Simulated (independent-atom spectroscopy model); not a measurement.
Calculated: specular X-ray reflectivity by Parratt recursion with Névot-Croce roughness and Henke factors; no beam divergence or background; θ is the grazing angle of incidence, not 2θ. Photon energy 17479.3 eV (λ = 0.7093 Å).

Problem. A film of W lies on GaN (density 6.15 g/cm³, roughness 0.75 nm). What thickness, density and surface roughness give this curve?

```csv
θ (°),log₁₀ R
0.06,-0.02
0.07,-0.03
0.08,-0.03
0.09,-0.04
0.1,-0.04
0.11,-0.05
0.12,-0.05
0.13,-0.06
0.14,-0.06
0.15,-0.07
0.16,-0.08
0.17,-0.09
0.18,-0.10
0.19,-0.11
0.2,-0.13
0.21,-0.15
0.22,-0.19
0.23,-0.25
0.24,-0.37
0.25,-0.57
0.26,-0.78
0.27,-0.99
0.28,-1.05
0.29,-1.32
0.3,-1.45
0.31,-1.39
0.32,-1.60
0.33,-1.93
0.34,-1.81
0.35,-1.75
0.36,-2.01
0.37,-2.41
0.38,-2.23
0.39,-2.09
0.4,-2.26
0.41,-2.74
0.42,-2.78
0.43,-2.47
0.44,-2.47
0.45,-2.80
```

Solution. The curve was made with thickness 36.3 nm, density 16.52 g/cm³ and roughness 0.99 nm. In a fit the fringe spacing fixes the thickness, the fringe contrast, and the critical angle where the film's is the higher one, the density, and the decay at high angle the roughness.
